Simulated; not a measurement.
InSb:
```
InSb
1.0
    4.58746     0.00000     0.00000
   -2.29373     3.97286     0.00000
    0.00000     0.00000    10.03270
In Sb
3 3
Direct
  0.00000   0.44526   0.66667
  0.55474   0.55474   0.00000
  0.44526   0.00000   0.33333
  0.00000   0.46415   0.16667
  0.53585   0.53585   0.50000
  0.46415   0.00000   0.83333
```

Relaxed with PBEsol. Special points in fractions of this cell's reciprocal vectors: Γ (0.000, 0.000, 0.000); M (0.500, 0.000, 0.000); K (0.333, 0.333, 0.000); A (0.000, 0.000, 0.500); L (0.500, 0.000, 0.500); H (0.333, 0.333, 0.500).

Q: List the band energies nearest the Fermi level at these points for plane-wave PAW PBEsol.

A: In eV from the Fermi level; about four levels below and three above (degenerate sets whole), none deeper than 8.9 eV; points with the same levels are listed once.

```tsv
k	below	above
Γ	-0.87 -0.87 -0.60 -0.60 -0.17	0.22 1.25 1.25
M	-2.23 -1.60 -1.36 -1.33	0.22 0.29 1.27
K	-1.82 -1.33 -1.33 -0.22	1.59 1.59 4.04 4.04
A	-0.63 -0.44 -0.44 -0.18	1.18 1.18 1.19
L	-2.09 -2.04 -1.71 -1.46	0.74 1.10 1.95
H	-3.15 -3.15 -1.83 -1.19	1.88 1.90 1.90
```

Space group P3_121. The start of the workflow was typed in or built on a structure type; neither database checked (COD, Materials Project) lists it. It is not the phase usual at ambient conditions (space group No. 216). Symmetry was held in the PBEsol relaxation; whether a distortion lowers the energy is not shown. A small band overlap can be real or an error of a semilocal functional. The Fermi level of a semimetal is unsure by some 0.05 eV on such meshes. Scalar-relativistic: spin–orbit coupling is off unless named, which matters more the heavier the elements.

Potentials: the earlier of the program's two PAW sets. The files were generated under PBE; for other functionals the program regenerates the frozen cores, and for LDA and PBEsol the local potential too.
